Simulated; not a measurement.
IrW:
```cif
data_IrW
_chemical_formula_sum 'Ir1 W1'
_space_group_name_H-M_alt 'Pm-3m'
_space_group_IT_number 221
_space_group_name_Hall '-P 4 2 3'
_cell_length_a 3.12156
_cell_length_b 3.12156
_cell_length_c 3.12156
_cell_angle_alpha 90.000
_cell_angle_beta 90.000
_cell_angle_gamma 90.000
loop_
_atom_site_label
_atom_site_type_symbol
_atom_site_symmetry_multiplicity
_atom_site_Wyckoff_symbol
_atom_site_fract_x
_atom_site_fract_y
_atom_site_fract_z
_atom_site_occupancy
Ir1 Ir 1 a 0.00000 0.00000 0.00000 1
W1 W 1 b 0.50000 0.50000 0.50000 1
```

Relaxed with PBEsol.

Which orbitals make up the states near the Fermi level in DFT-PBEsol with PAW potentials?

Within 0.5 eV of the Fermi level: W 5d 50 %, Ir 5d 43 %. Projections are on Löwdin-orthogonalised atomic valence shells; empty p or d shells of many metals are not among them.

Tabulate the density of states.

States/eV per cell of 2 atoms, in 0.25 eV bins, energy from the Fermi level.

| E (eV) | total | Ir 5d | W 5d | W 6s |
|---|---|---|---|---|
| -7.85 | 0.33 | 0.02 | 0.03 | 0.14 |
| -7.60 | 0.40 | 0.04 | 0.04 | 0.16 |
| -7.35 | 0.65 | 0.12 | 0.13 | 0.19 |
| -7.10 | 1.30 | 0.39 | 0.37 | 0.25 |
| -6.85 | 1.39 | 0.48 | 0.40 | 0.23 |
| -6.60 | 1.65 | 0.66 | 0.49 | 0.21 |
| -6.35 | 1.78 | 0.81 | 0.56 | 0.18 |
| -6.10 | 2.06 | 1.02 | 0.67 | 0.21 |
| -5.85 | 2.64 | 1.35 | 0.89 | 0.21 |
| -5.60 | 2.16 | 1.12 | 0.76 | 0.12 |
| -5.35 | 1.13 | 0.62 | 0.41 | 0.03 |
| -5.10 | 1.09 | 0.68 | 0.35 | 0.01 |
| -4.85 | 3.62 | 2.50 | 1.04 | 0.01 |
| -4.60 | 4.18 | 2.81 | 1.25 | 0.01 |
| -4.35 | 2.45 | 1.59 | 0.76 | 0.01 |
| -4.10 | 2.31 | 1.48 | 0.71 | 0.02 |
| -3.85 | 2.44 | 1.57 | 0.66 | 0.04 |
| -3.60 | 3.53 | 2.28 | 0.92 | 0.07 |
| -3.35 | 3.37 | 2.12 | 0.94 | 0.09 |
| -3.10 | 2.53 | 1.31 | 0.84 | 0.16 |
| -2.85 | 1.50 | 0.78 | 0.46 | 0.10 |
| -2.60 | 1.48 | 0.92 | 0.35 | 0.07 |
| -2.35 | 1.16 | 0.76 | 0.22 | 0.05 |
| -2.10 | 0.58 | 0.25 | 0.18 | 0.04 |
| -1.85 | 0.47 | 0.18 | 0.17 | 0.03 |
| -1.60 | 0.45 | 0.17 | 0.18 | 0.02 |
| -1.35 | 0.47 | 0.18 | 0.21 | 0.02 |
| -1.10 | 0.62 | 0.22 | 0.32 | 0.02 |
| -0.85 | 1.36 | 0.43 | 0.82 | 0.05 |
| -0.60 | 2.20 | 0.85 | 1.20 | 0.07 |
| -0.35 | 3.84 | 2.01 | 1.58 | 0.08 |
| -0.10 | 3.67 | 1.60 | 1.88 | 0.06 |
| 0.15 | 2.94 | 1.15 | 1.60 | 0.03 |
| 0.40 | 2.75 | 0.96 | 1.55 | 0.02 |
| 0.65 | 3.19 | 1.11 | 1.81 | 0.01 |
| 0.90 | 2.99 | 0.97 | 1.66 | 0.01 |
| 1.15 | 1.15 | 0.28 | 0.75 | 0.01 |
| 1.40 | 0.88 | 0.19 | 0.63 | 0.02 |
| 1.65 | 0.85 | 0.17 | 0.61 | 0.02 |
| 1.90 | 0.95 | 0.20 | 0.69 | 0.02 |
| 2.15 | 1.24 | 0.25 | 0.91 | 0.03 |
| 2.40 | 1.88 | 0.37 | 1.39 | 0.04 |
| 2.65 | 2.12 | 0.38 | 1.62 | 0.04 |
| 2.90 | 1.99 | 0.33 | 1.54 | 0.03 |
| 3.15 | 1.30 | 0.28 | 0.89 | 0.03 |
| 3.40 | 1.16 | 0.22 | 0.68 | 0.15 |
| 3.65 | 0.90 | 0.13 | 0.46 | 0.17 |
| 3.90 | 0.72 | 0.11 | 0.32 | 0.14 |
| 4.15 | 0.70 | 0.11 | 0.29 | 0.12 |
| 4.40 | 0.64 | 0.09 | 0.23 | 0.11 |
| 4.65 | 0.62 | 0.08 | 0.19 | 0.11 |

The start of the workflow was typed in or built on a structure type; neither database checked (COD, Materials Project) lists it. COD files the formula under space group No. 51, so this cell is another polymorph or a model. Whether it is the stable phase at ambient conditions was not checked. The PBEsol relaxation kept the symmetry of its start. At this level the phase is dynamically unstable (imaginary phonons). No spin polarisation was allowed. Its formation energy is positive at this level, so the cell may be metastable or incomplete. Scalar-relativistic: spin–orbit coupling is off unless named, which matters more the heavier the elements.

Potentials: the earlier of the program's two PAW sets. The files were generated under PBE; for other functionals the program regenerates the frozen cores, and for LDA and PBEsol the local potential too.
